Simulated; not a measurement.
TlI:
```cif
data_I2Tl2
_chemical_formula_sum 'Tl2 I2'
_space_group_name_H-M_alt 'P 1'
_space_group_IT_number 1
_cell_length_a 7.15458
_cell_length_b 7.15458
_cell_length_c 5.29179
_cell_angle_alpha 90.000
_cell_angle_beta 90.000
_cell_angle_gamma 141.182
loop_
_space_group_symop_operation_xyz
  'x, y, z'
loop_
_atom_site_label
_atom_site_type_symbol
_atom_site_fract_x
_atom_site_fract_y
_atom_site_fract_z
_atom_site_occupancy
Tl1 Tl 0.38252 0.61748 0.75000 1
Tl2 Tl 0.61748 0.38252 0.25000 1
I1 I 0.13320 0.86680 0.75000 1
I2 I 0.86680 0.13320 0.25000 1
```

Relaxed with the unnamed program at the PBE level (PAW). Indices refer to the conventional cell of Cmcm, a = 4.7551 Å, b = 13.4960 Å, c = 5.2918 Å, α = β = γ = 90.00°.

Simulate the powder diffraction pattern (Ag Kα, λ = 0.560885 Å; lines above 1 %) up to 2θ = 30°.

Simulated powder pattern, Ag Kα, λ = 0.560885 Å (kinematic, ideal powder, no thermal factors, no anomalous dispersion; the 30 strongest lines at most, above 1 %, up to 2θ = 30°):

```csv
2θ (°),d (Å),I/Imax (%),hkl
7.17,4.485,7.0,(110)
7.72,4.164,8.0,(021)
9.40,3.421,100,(111)
9.54,3.374,48,(040)
11.58,2.780,64,(131)
12.17,2.646,27,(002)
13.55,2.378,21,(200)
15.02,2.146,27,(151)
15.48,2.082,28,(042)
16.59,1.943,23,(240)
18.25,1.768,19,(202)
19.07,1.693,17,(171)
19.14,1.687,7.0,(080)
19.67,1.642,15,(113)
20.63,1.566,25,(242)
20.82,1.552,13,(133)
21.42,1.509,12,(311)
22.48,1.439,11,(331)
22.74,1.422,8.5,(082)
22.94,1.410,8.2,(153)
23.44,1.381,6.0,(191)
23.52,1.376,7.7,(280)
24.47,1.323,6.7,(351)
25.82,1.255,7.0,(173)
26.32,1.232,6.1,(044)
26.56,1.221,11,(282)
27.19,1.193,5.9,(371)
27.63,1.174,5.4,(313)
28.47,1.140,5.2,(333)+(064)
29.72,1.094,8.4,(244)
```

The first step of the workflow began from a Materials Project structure, measured or hypothetical; the Crystallography Open Database files this formula in space group No. 63, but the cells were not matched. Whether it is the stable phase at ambient conditions was not checked. Symmetry was held in the PBE relaxation; its stability against distortions is not shown here. A crystal of weakly bound layers computed without a dispersion correction: the cell and the soft elastic constants depend strongly on that. Scalar-relativistic: spin–orbit coupling is off unless named, which matters more the heavier the elements.

Potentials: the later of the program's two PAW sets.
